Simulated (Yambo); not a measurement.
Yambo run on KH (rock salt, space group Fm-3m, No. 225). The wavefunctions are norm-conserving LDA (Quantum ESPRESSO, 74 Ry, without SOC) ones on a 4×4×4 mesh (5 occupied bands); a = 4.0111 Å, b = 4.0111 Å, c = 4.0111 Å, α = 60.00°, β = 60.00°, γ = 60.00°.

Yambo input:

```
rim_cut
gw0
dyson
el_el_corr
HF_and_locXC
ppa
em1d
RandQpts= 1000000
RandGvec= 1 Ry
EXXRLvcs= 74 Ry
VXCRLvcs= 296 Ry
Chimod= "HARTREE"
% BndsRnXp
 1 | 168 |
%
NGsBlkXp= 14 Ry
% LongDrXp
 1.0 | 1.0 | 1.0 |
%
PPAPntXp= 27.2114 eV
% GbndRnge
 1 | 52 |
%
GTermKind= "none"
DysSolver= "n"
ExtendOut
% QPkrange
 3 | 3 | 5 | 6 |
%
```

k points by index: 3 = L.

Table of the .qp output:

```
#    K-point    Band    Eo [eV]    E [eV]    E-Eo [eV]    Vxc [eV]    Vnlxc [eV]    Sc|Eo [eV]    Sc|E [eV]    dSc/dw|Eo [eV]    Re(Z)    Im(Z)
#
    3    5    0.000000    -1.779313    -1.779313    -10.08830    -13.59952    1.294467    1.731905    -6.689299    0.802676    -0.001592
    3    6    3.067502    4.153122    1.085619    -7.349323    -3.120038    -2.948058    -3.143666    -4.902352    0.847342    -0.001302
```
(The two width columns are left out.) Convergence of these settings isn't established.

Geometry of the Materials Project entry, not relaxed at this level.
